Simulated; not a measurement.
## BiF3-type RaCu₃

Computed with an electronic-structure code (plane waves, PAW, 600 eV cutoff): PBE, scalar-relativistic, no spin polarisation, 8×8×8 k-mesh, Gaussian smearing of 0.05 eV; PAW files: the program's generated set soft_2.

```
CELL_PARAMETERS angstrom
0.00000 3.61351 3.61351
3.61351 0.00000 3.61351
3.61351 3.61351 0.00000
ATOMIC_POSITIONS crystal
Ra 0.00000 0.00000 0.00000
Cu 0.50000 0.50000 0.50000
Cu 0.25000 0.25000 0.25000
Cu 0.75000 0.75000 0.75000
```

The cell came from substitution into a structure type; no database entry of this phase was matched, which doesn't show that none exists.

The cell is relaxed to zero pressure at this level.

Path: Γ–X–U | K–Γ–L–W–X, with Γ = (0.000, 0.000, 0.000), X = (0.500, 0.000, 0.500), U = (0.625, 0.250, 0.625), K = (0.375, 0.375, 0.750), L = (0.500, 0.500, 0.500), W = (0.500, 0.250, 0.750) in reciprocal vectors of the calculation's cell.

Bands as a text map, energy in eV from the Fermi level (dashes), each leg drawn with the same width:
```
  3.71 |*               *  *  *** *     *        *      
  3.43 |                  *   *  * **    * ******       
  3.14 |  *              *  **    *       *  *  *       
  2.86 | *                                * *    *      
  2.57 |                 ** **           * *      *     
  2.29 | *                 *     **                **   
  2.00 |  *   ******       ** *    ******            ***
  1.71 |     *   **********  *  *                    *  
  1.43 |*** *       ****      ******                *   
  1.14 |   *                 ** *   ********            
  0.86 | *                                  *      *    
  0.57 |  * *               **   *       *   *    *     
  0.29 |                                  *      *      
  0.00 |---***-------------**-----*--------*--***-------
 -0.29 |     *******       *       *        **   *******
 -0.57 |      *  **********                   ********  
 -0.86 |       **       **          **************    **
 -1.14 |       **********                   *     ******
 -1.43 |************************************************
 -1.71 |******************************   ***************
 -2.00 |************************************************
 -2.29 |   ******************     **********************
 -2.57 |*** **          ***  *****    **** *******      
 -2.86 |     ************                ***************
 -3.14 |      ********   *            ***         ******
 -3.43 |     *            *          *                  
 -3.71 |    *                                           
 -4.00 |                   *        *                   
        Γ      X      UK       Γ       L       W       X
```

Task: By these bands, is it a metal or an insulator, and if it has a gap, where are the band edges on this path?

Result: A metal: bands cross the Fermi level.

The calculation's cell holds 77 valence electrons, an odd number. Without magnetic order each band takes two, so one stays part-filled and the crystal must be a metal. (Only strong correlation, outside this picture, could make a Mott insulator of it.)

Scalar-relativistic only: spin–orbit splittings of the heavy atoms' levels are missing.

Timing: the PBE single point behind this (4 atoms in its input) took 62 s of wall time on 2 threads (processor not recorded). The program was a development build.
